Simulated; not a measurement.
A starting guess for YN:

```
CELL_PARAMETERS angstrom
      2.91894     2.13312     0.00000
     -2.91894     2.13312     0.00000
     -1.05947     0.00000     6.30410
ATOMIC_POSITIONS crystal
  Y  0.50000 0.00000 0.00000
  Y  0.00000 0.50000 0.50000
  N  0.41840 0.41840 0.25000
  N  0.58160 0.58160 0.75000
```

Problem. What pressure and largest force component does plane-wave PAW PBEsol find here?

Solution. -16.5 GPa and 0.53 eV/Å.

Problem. Cell and atoms are relaxed under the start's symmetry. What changes?

Solution. The volume shrinks by 27.0 % and the energy changes by -779 meV/atom; space group Fm-3m (from C2/c). Structure at the end of this first relaxation, on a coarse k-mesh:
```
CELL_PARAMETERS angstrom
      2.96625     1.71740    -0.22272
     -2.96625     1.71740     0.22272
     -1.55765     0.00000     5.73886
ATOMIC_POSITIONS crystal
  Y  0.50000 0.00000 0.00000
  Y  0.00000 0.50000 0.50000
  N  0.25000 0.25000 0.25000
  N  0.75000 0.75000 0.75000
```

The cell was relaxed with PBEsol (later HSE06) under the symmetry of its start. No spin polarisation was allowed.

Potentials: the later of the program's two PAW sets.
